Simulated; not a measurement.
## LaO₂ and its competing phases

Computed with DFT PBE, scalar-relativistic, plane waves, PAW. All cells share a 420 eV cutoff and Γ-centred k meshes spaced at most about 0.3 Å⁻¹ (about 0.25 or finer for metals, 2π included). No spin polarisation.

Energies over the elements count from the elements' standard structures at the same level (O₂ as a molecule), with no fitted energy shifts.

All energies are static (0 K, no zero-point motion). In LaO2 P4/mmm an odd number of electrons in the primitive cell allows no gap without spin; a larger cell or a magnetic state could open one. A magnetic state wasn't ruled out in cells without spin, among them LaO2 P4/mmm.

The competitors are the elements and 3 reference phases of this chemical system (from databases or known types: La2O3, LaO, LaO2), relaxed at the same level; other known phases may be missing.

The candidate was reached from: random cell.

```cif
data_structure
_symmetry_space_group_name_H-M 'P4/mmm'
_symmetry_Int_Tables_number 123
_cell_length_a 3.8495
_cell_length_b 3.8495
_cell_length_c 3.3068
_cell_angle_alpha 90.000
_cell_angle_beta 90.000
_cell_angle_gamma 90.000
_cell_volume 49.00
loop_
_atom_site_label
_atom_site_type_symbol
_atom_site_symmetry_multiplicity
_atom_site_Wyckoff_symbol
_atom_site_fract_x
_atom_site_fract_y
_atom_site_fract_z
_atom_site_occupancy
La1 La 1 d 0.50000 0.50000 0.50000 1
O1 O 2 f 0.00000 0.50000 0.00000 1
```

**Question.** Where does it stand against these competitors?

**Answer.** Not stable. Its formation energy is -2.356 eV/atom. The lowest competing mixture at this composition is this:

| phase | space group | source | share of atoms | ΔE_f (eV/atom) |
| --- | --- | --- | --- | --- |
| O₂ gas | - | element | 0.1667 | 0.000 |
| La2O3 | Ia-3 (No. 206) | COD | 0.8333 | -3.419 |

The mixture lies at -2.849 eV/atom, and the candidate lies 0.49 eV/atom above it. The candidate matches no cell in the subsets of the Crystallography Open Database and the Materials Project at hand. Such a cell could exist only far from equilibrium.
